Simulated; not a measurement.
B (diamond, Fd-3m) at seven volumes, the unnamed program at the PBEsol level (PAW), scaled uniformly. One row is withheld.

```tsv
V (Å³/atom)	P (GPa)
7.453	20.40
7.699	12.65
7.945	5.90
8.190	0.00
8.436	-5.15
8.682	?
8.927	-13.57
```

Fit the shown pressures and predict the withheld one.

P = (3/2)B₀(x^(7/2) − x^(5/2))[1 + (3/4)(B′ − 4)(x − 1)] with x = (V₀/V)^(2/3). Least squares on the six rows gives V₀ = 8.190 Å³/atom, B₀ = 183 GPa, B′ = 3.51. At V = 8.682, x = 0.9619 and P = -9.63 GPa. The run itself gave -9.64 GPa.

The start of the workflow was typed in or built on a structure type; neither database checked (COD, Materials Project) lists it. It is not the phase usual at ambient conditions (space group No. 166). Symmetry was held in the PBEsol relaxation. At this level the phase is mechanically unstable.

Potentials: the earlier of the program's two PAW sets. The files were generated under PBE; for other functionals the program regenerates the frozen cores, and for LDA and PBEsol the local potential too.
